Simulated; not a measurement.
Consider the following.

CdWO4:
```
CELL_PARAMETERS angstrom
      5.01290     0.00000     0.00000
      0.00000     5.89668     0.00000
     -0.10393     0.00000     5.05619
ATOMIC_POSITIONS crystal
  Cd 0.50000 0.69040 0.75000
  Cd 0.50000 0.30960 0.25000
  W  0.00000 0.17639 0.75000
  W  0.00000 0.82361 0.25000
  O  0.79859 0.09621 0.05324
  O  0.20141 0.90379 0.94676
  O  0.20141 0.09621 0.44676
  O  0.79859 0.90379 0.55324
  O  0.75628 0.36887 0.61526
  O  0.24372 0.63113 0.38474
  O  0.24372 0.36887 0.88474
  O  0.75628 0.63113 0.11526
```

This is the PBEsol-relaxed structure. x, y and z are the axes in which the lattice vectors are written.

Question: All from PBEsol (plane waves, PAW), unless another level is named. Give the band gap.

Answer: 2.92 eV (indirect).

Question: Predict the gap with spin–orbit coupling.

Answer: 2.90 eV.

Question: What about the hole effective mass with spin–orbit coupling?

Answer: 0.47, 2.1, 2.9 mₑ (principal values).

Question: Next, the weight of the conduction-edge state by species (Voronoi cells)?

Answer: W 56 %, O 32 %, Cd 12 %.

Question: What about the valence-band maximum?

Answer: off the standard path, at k = (0.188, -0.500, 0.427).

Space group P2/c. The workflow started from a Materials Project entry (that database holds measured and hypothetical structures alike); the Crystallography Open Database files this formula in space group No. 13, but the cells were not matched. Its standing as an ambient phase is unchecked. Symmetry was held in the PBEsol relaxation; of distortions, only those at the zone centre were tested. No spin polarisation was allowed. No Hubbard U is applied. Spin–orbit coupling is left out wherever it is not named.

Potentials: the later of the program's two PAW sets.
